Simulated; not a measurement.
The relaxed structure here is a generated cell of FeSi: the first start was made by placing the elements on the sites of a structure type, and the end was not matched to a known phase here, so it may be hypothetical.

One stationary structure of FeSi. Space group Fd-3m (No. 227), AFLOW prototype AB_cF16_227_a_b (B32, as in NaTl). Method: r2SCAN (plane waves to 500 eV, PAW, scalar-relativistic).

```xyz
4
Lattice="0.0000 2.8639 2.8639 2.8639 0.0000 2.8639 2.8639 2.8639 0.0000" Properties=species:S:1:pos:R:3 pbc="T T T"
Fe     4.2958     4.2958     4.2958
Fe     2.8639     2.8639     2.8639
Si     0.0000     0.0000     0.0000
Si     1.4319     1.4319     1.4319
```

```json
{
 "volume_per_atom": "11.74 Å³",
 "density": "5.93 g/cm³",
 "band_gap": "no gap (metallic)",
 "Density of states at the Fermi level": "about 0.42 states/eV/atom (0.05 eV Fermi–Dirac broadening, 14×14×14 k-mesh)",
 "magnetic_moment": "net 1.10 μB/atom, ferromagnetic",
 "shortest_distances": "Fe–Fe 2.48 Å; Fe–Si 2.48 Å; Si–Si 2.48 Å",
 "k-mesh": "14×14×14"
}
```

Spin state reached: ferromagnetic (net 1.10 μB/atom), from parallel starting moments; other spin orders were not run from this start. r2SCAN tends to overstate moments in metals.

The run could not lose the symmetry of its start: the end is stationary, and may be a saddle point rather than a minimum.

All atoms sit on sites fixed by symmetry, so only the cell could relax.
